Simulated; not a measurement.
Q: Ti2N (anti-rutile, P4_2/mnm) is relaxed with PBEsol (plane waves, PAW). What lattice parameters of the conventional cell result?

A: a = 4.902 Å, c = 3.003 Å.

Q: Give the free coordinates with the occupied sites.

A: In one choice of origin and axes:

| atom | site | symmetry | x | y | z |
|---|---|---|---|---|---|
| Ti | 4f | m.2m | 0.2971 | 0.2971 | 0.0000 |
| N | 2a | m.mm | 0.0000 | 0.0000 | 0.0000 |

Q: Is it a metal or does it have a gap at this level?

A: No gap at this level.

The first step of the workflow began from a Materials Project structure, measured or hypothetical; the Crystallography Open Database files this formula in space group No. 136, but the cells were not matched. Its standing as an ambient phase is unchecked. The PBEsol relaxation kept the symmetry of its start; of distortions, only those at the zone centre were tested. The run is not spin-polarised.

Potentials: the later of the program's two PAW sets.
